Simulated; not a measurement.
With DFT-PBEsol with PAW potentials, InP in the hexagonal phase (P6_3mc; In on 2b, P on 2b, In on 2a, P on 2a) relaxes to a = 4.153 Å, c = 13.597 Å. In on 2b has 4 nearest neighbours from 2.55 Å (tetrahedral); P on 2b has 4 nearest neighbours from 2.54 Å (tetrahedral); In on 2a has 4 nearest neighbours from 2.54 Å (tetrahedral); P on 2a has 4 nearest neighbours from 2.54 Å (tetrahedral). Its formation energy from the elements is -20 kJ/mol of atoms, with no fitted shifts.

The Kohn–Sham gap is 0.60 eV (direct). The valence maximum lies at Γ and the conduction minimum at Γ. The screened hybrid HSE06 puts the gap at 1.48 eV. Gap from PBEsol with spin–orbit coupling: 0.57 eV. Electrons at the band edge weigh 0.049 mₑ (isotropic).

An equation-of-state fit gives a bulk modulus of 66.6 GPa. The relaxed-ion elastic constants in GPa are C11 = 113, C12 = 49.0, C13 = 37.3, C33 = 127, C44 = 27.2. The elastic constants imply a Debye temperature near 293 K. Perturbation theory gives ε∞ = 11.2 (xx = yy), 11.2 (zz). Born charges are In +2.47 to +2.48, P -2.48 to -2.47 e.

The start of the workflow was typed in or built on a structure type; the Crystallography Open Database copy checked does not list it. It is not the phase usual at ambient conditions (space group No. 216). The PBEsol relaxation kept the symmetry of its start; whether a distortion lowers the energy is not shown. The references are the lowest solids computed at this level, not always the standard phases. Spin–orbit coupling is left out wherever it is not named.

Potentials: the earlier of the program's two PAW sets. The files were generated under PBE; for other functionals the program regenerates the frozen cores, and for LDA and PBEsol the local potential too.
